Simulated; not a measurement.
Input:

Input:
```yaml
crystal:
  lattice:
    - [3.4148024871, 0.0, 0.0]
    - [-1.7074012435, 2.9573057027, 0.0]
    - [0.0, 0.0, 5.7890830012]
  atoms:
    - { symbol: Ti, position: [0.0, 0.0, 0.0] }
    - { symbol: S, position: [0.3333333333, 0.6666666667, 0.2421299497] }
    - { symbol: S, position: [0.6666666667, 0.3333333333, 0.7578700503] }
kpoints:
  mp_grid: { grid: [9, 9, 5] }
hamiltonian:
  xc: r2scan
  dispersion: d4
  pseudopotentials: { kind: paw }
scf:
  occupations: { method: fixed }
checkpoint: { read: static.run }
output: { write_density: true, elf: true, volumetric_format: npy }
```

Output (shortened):

```
Pseudopotential: Ti, paw, valence charge 12
Pseudopotential: S, paw, valence charge 6
Functional definition: r2SCAN
Crystal: 3 atoms, lattice volume = 58.462 Å³
Basis set: ecut = 500 eV, 1497 PW (Γ), exchange–correlation on 100×100×180 points (64 copies of the dense FFT grid, shifted against one another)
Bands: 16, of which v1, the nominal top of the filled ones, is band 12 counted from 1 (11 counted from 0)
Symmetry: 12 space group operations
Space group: P-3m1 (ITA 164), of the structure as read, at distance tolerance 3.9e-5 Å
k-points: 50 of 405
Stability of the state it starts from, as read at its close in the unpolarized treatment …
iter 1 solved again at ethr=6.94e-8 eV; its pass at ethr=3.10e-3 eV (dr2=1.66e-5 eV) is discarded
SCF iter   1: F=—  HF=-4320.836620 eV  |F-HF|=—  |Δ(HF+E_count)|=         —  Δρ=7.03e-7  dr2=3.37e-10  dr2_τ=3.73e-11  ethr=6.94e-8  ⟨swp⟩=2.9  Hψ=5911  notcnv=0  defer=97
preconditioner: auto → none
SCF iter   2: F=-4320.836620 eV  HF=-4320.836620 eV  |F-HF|=1.30e-9  |Δ(HF+E_count)|=   3.76e-9  Δρ=1.21e-6  dr2=1.48e-9  dr2_τ=1.08e-10  ethr=1.41e-12  ⟨swp⟩=7.3  Hψ=3603  notcnv=0
SCF 1 converged in 2 iterations: F = -4320.836620 eV  dr2 = 1.48e-9
SCF converged after 2 iterations
Free energy (F): -4320.836620 eV
Harris-Foulkes:  -4320.836620 eV  (|F-HF|=1.30e-9)
Internal energy: -4320.836620 eV  (E = F + TS)
E sigma→0 (E₀):  -4320.836620 eV
Fermi energy:    7.389902 eV
--- Per-component energies (eV) ---
  E_band       = -242.070454
  E_kinetic    = 485.508758
  E_local      = -1631.210282  (includes V_loc(G=0)·N_el)
  E_nonlocal   = 61.408502
  E_hartree    = 667.574390
  E_xc         = -277.577114
  E_vxc        = -323.186385  (∫ρ·V_xc dr)
  E_paw        = -2274.161380  (= ΣΔE_a)
  E_vpaw       = -187.667455  (= ΣTr[D̂ρ^β])
  E_aug_tail   = 0.000093  (compensation charges beyond the density's cutoff)
  E_vtau       = 17.928856  (kinetic-family band-sum trace: ∫τ·v_τ [+ j·A + Jᵃ·Aᵃ] dr)
  E_ewald      = -1351.573571
  E_disp       = -0.333025  (pairwise vdW)
  E_core_change = -0.472991  (= ΣΔE_core)
  E_smearing   =  0.000000  (= −TS)
  E_closure    =  0.000000  (closes the sum)
  Σ components = -4320.836620   (vs F -4320.836620, Δ=0.00e0)
  [band-id]    e_kinetic+e_local+e_nonlocal+2·e_hartree+e_vxc+e_vpaw+e_augmentation_tail+e_vtau = -242.069134   (vs E_band -242.070454, Δ=1.32e-3)
--- Band table (eV; the first three rows and the last of 50) ---
  k-point 0: bands = ["-52.7210", "-27.8848", "-27.8344", "-27.8344", "-6.9856", "-5.2739", "1.9829", "4.3450", "4.3450", "7.2001", "7.3899", "7.3899", "8.0090", "8.0090", "8.5668", "11.1214"]
  k-point 1: bands = ["-52.7210", "-27.8849", "-27.8344", "-27.8344", "-6.9045", "-5.4201", "2.3321", "4.3562", "4.3562", "6.4568", "7.3426", "7.3426", "8.0050", "8.0050", "8.8698", "11.2024"]
  k-point 2: bands = ["-52.7210", "-27.8849", "-27.8344", "-27.8344", "-6.7338", "-5.6904", "3.1328", "4.3745", "4.3745", "5.2784", "7.2689", "7.2689", "7.9975", "7.9975", "9.1107", "11.3347"]
  k-point 49: bands = ["-52.7075", "-27.9253", "-27.9253", "-27.8543", "-5.0654", "-5.0654", "2.8901", "2.8901", "3.3043", "4.4034", "5.0053", "5.0053", "8.7262", "9.1214", "9.1214", "11.0693"]
```

Cost: very roughly 5 core-seconds on shared cores.

The cell was relaxed with r²SCAN+D4 under the symmetry of its start; phonons on a q-mesh show no instability. The run is not spin-polarised.

Potentials: the later of the program's two PAW sets.

The program is a plane-wave DFT code.
